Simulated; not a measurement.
AlBO3:
```yaml
crystal:
  lattice:
    - [2.23766, 1.29191, 4.57911]
    - [-2.23766, 1.29191, 4.57911]
    - [0.00000, -2.58383, 4.57911]
  atoms:
    - { symbol: Al, position: [0.50000, 0.50000, 0.50000] }
    - { symbol: Al, position: [0.00000, 0.00000, 0.00000] }
    - { symbol: B, position: [0.75000, 0.75000, 0.75000] }
    - { symbol: B, position: [0.25000, 0.25000, 0.25000] }
    - { symbol: O, position: [0.75000, 0.44126, 0.05874] }
    - { symbol: O, position: [0.25000, 0.55874, 0.94126] }
    - { symbol: O, position: [0.05874, 0.75000, 0.44126] }
    - { symbol: O, position: [0.94126, 0.25000, 0.55874] }
    - { symbol: O, position: [0.44126, 0.05874, 0.75000] }
    - { symbol: O, position: [0.55874, 0.94126, 0.25000] }
```

Cartesian axes are those of the cell as given.

Q: Give the high-frequency dielectric tensor and the Born effective charge tensors of the independent atoms from DFPT, the unnamed program at the PBEsol level (PAW).

A: 
ε∞:
```
3.35  0.00  0.00
0.00  3.35  0.00
0.00  0.00  3.06
```
Z* of atom 1 (Al), rows: field, columns: displacement, in e:
```
 3.22  -0.24   0.00
 0.24   3.22   0.00
 0.00   0.00   3.10
```
Z* of atom 3 (B), rows: field, columns: displacement, in e:
```
2.75  0.00  0.00
0.00  2.75  0.00
0.00  0.00  1.31
```
Z* of atom 5 (O), rows: field, columns: displacement, in e:
```
-1.80   0.33   0.25
 0.33  -2.18   0.15
 0.20   0.12  -1.47
```

Space group R-3c. The workflow started from a Materials Project entry (that database holds measured and hypothetical structures alike); the Crystallography Open Database files this formula in space group No. 167, but the cells were not matched. Whether it is the stable phase at ambient conditions was not checked. Symmetry was held in the PBEsol relaxation; phonons on a q-mesh show no instability.

Potentials: the later of the program's two PAW sets.
